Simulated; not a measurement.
BeTe:
```xyz
2
Lattice="0.0000 2.8157 2.8157 2.8157 0.0000 2.8157 2.8157 2.8157 0.0000" Properties=species:S:1:pos:R:3 pbc="T T T"
Te     4.2235     4.2235     4.2235
Be     0.0000     0.0000     0.0000
```

Relaxed with HSE06. Special points in fractions of this cell's reciprocal vectors: Γ (0.000, 0.000, 0.000); X (0.500, 0.000, 0.500); U (0.625, 0.250, 0.625); K (0.375, 0.375, 0.750); L (0.500, 0.500, 0.500); W (0.500, 0.250, 0.750).

Task: List the band energies nearest the valence-band maximum at these points for the unnamed program at the HSE06 level (PAW).

Result: In eV from the valence-band maximum; about four levels below and three above (degenerate sets whole), none deeper than 8.9 eV; points with the same levels are listed once.

```csv
k,below,above
Γ,0.00 0.00 0.00,4.47 4.47 4.47
X,-5.65 -2.88 -2.88,2.66 3.37 11.10 11.10
U,-5.26 -4.21 -2.42,3.43 6.18 9.09
L,-6.10 -1.22 -1.22,3.90 5.48 5.48
W,-5.07 -4.01 -3.46,6.09 6.48 6.63
```

Space group F-43m (zinc blende). The HSE06 relaxation kept the symmetry of its start. The hybrid was solved on a coarse mesh, the path and, where they were found, the r²SCAN edge points; its band edges are the extreme levels among these. Spin–orbit coupling is left out wherever it is not named.

Potentials: the later of the program's two PAW sets.
